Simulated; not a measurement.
The relaxed structure here is a generated cell of SiNi: the first start was made by a random draw of sites in a space group, and the end was not matched to a known phase here, so it may be hypothetical. Known forms of SiNi include space group No. 62.

A relaxed structure of SiNi. These are r2SCAN (plane waves to 500 eV, PAW, scalar-relativistic) values and carry that method's errors.

```cif
data_NiSi
_chemical_formula_sum 'Ni1 Si1'
_space_group_name_H-M_alt 'P 1'
_space_group_IT_number 1
_cell_length_a 2.53392
_cell_length_b 2.53392
_cell_length_c 4.59256
_cell_angle_alpha 90.000
_cell_angle_beta 90.000
_cell_angle_gamma 120.000
loop_
_space_group_symop_operation_xyz
  'x, y, z'
loop_
_atom_site_label
_atom_site_type_symbol
_atom_site_fract_x
_atom_site_fract_y
_atom_site_fract_z
_atom_site_occupancy
Ni1 Ni 0.00000 0.00000 0.00000 1
Si1 Si 0.00000 0.00000 0.50000 1
```

Find the space group and the Wyckoff positions (tolerance 0.01 Å).

Space group P6/mmm (No. 191); a = b = 2.534 Å, c = 4.593 Å, α = β = 90.00°, γ = 120.00°

```
atom  site  symmetry       x       y       z
----  ----  --------  ------  ------  ------
Ni      1a     6/mmm  0.0000  0.0000  0.0000
Si      1b     6/mmm  0.0000  0.0000  0.5000
```

Give the shortest distances between elements (the closest pairs, up to four, under 3.6 Å).

Ni–Si 2.30 Å; Ni–Ni 2.53 Å; Si–Si 2.53 Å.

```json
{
  "volume_per_atom": "12.77 Å³",
  "density": "5.64 g/cm³",
  "band_gap": "no gap (metallic)",
  "Density of states at the Fermi level": "about 0.64 states/eV/atom (0.05 eV Fermi–Dirac broadening, 21×21×10 k-mesh)",
  "magnetic_moment": "net 0.03 μB/atom, weakly ferromagnetic"
}
```

Spin state reached: weakly ferromagnetic, with the moment on Ni (net 0.03 μB/atom), from parallel starting moments; other spin orders were not run from this start. r2SCAN tends to overstate moments in metals.

The run could not lose the symmetry of its start: the end is stationary, and may be a saddle point rather than a minimum.

All atoms sit on sites fixed by symmetry, so only the cell could relax.
